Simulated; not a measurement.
Hg:
```
CELL_PARAMETERS angstrom
      1.81357     1.04707     2.22018
     -1.81357     1.04707     2.22018
      0.00000    -2.09413     2.22018
ATOMIC_POSITIONS crystal
  Hg 0.00000 0.00000 0.00000
```

Relaxed with r²SCAN+D4. Special points in fractions of this cell's reciprocal vectors: Γ (0.000, 0.000, 0.000); T (0.500, 0.500, 0.500); H2 (0.685, 0.315, 0.500); H0 (0.500, -0.315, 0.315); L (0.500, 0.000, 0.000); S0 (0.407, -0.407, 0.000); S2 (0.593, 0.000, 0.407); F (0.500, 0.000, 0.500).

**Question.** List the band energies nearest the Fermi level at these points for DFT-r²SCAN+D4 with PAW potentials.

**Answer.** In eV from the Fermi level; about four levels below and three above (degenerate sets whole), none deeper than 8.9 eV; … stands for higher levels left out; points with the same levels are listed once.

| k | below | above |
|---|---|---|
| Γ | -8.07 -8.07 -6.66 -6.60 -6.60 | 11.72 … |
| T | -7.64 -7.64 -5.94 -5.94 | 0.47 1.59 … |
| H2 | -7.73 -7.12 -6.96 -6.15 | 0.66 2.64 … |
| L | -6.68 -6.42 -2.63 -1.68 | … |
| S0 | -6.70 -6.53 -6.24 -0.56 | 1.05 … |
| F | -8.17 -6.64 -6.49 -5.87 | 0.18 0.42 … |

Space group R-3m (simple rhombohedral). The r²SCAN+D4 relaxation kept the symmetry of its start. The substance is a gas or liquid at ambient conditions; this is its low-temperature solid. The pairwise dispersion correction was not fitted to metals. Spin–orbit coupling is left out wherever it is not named.

Potentials: the later of the program's two PAW sets.
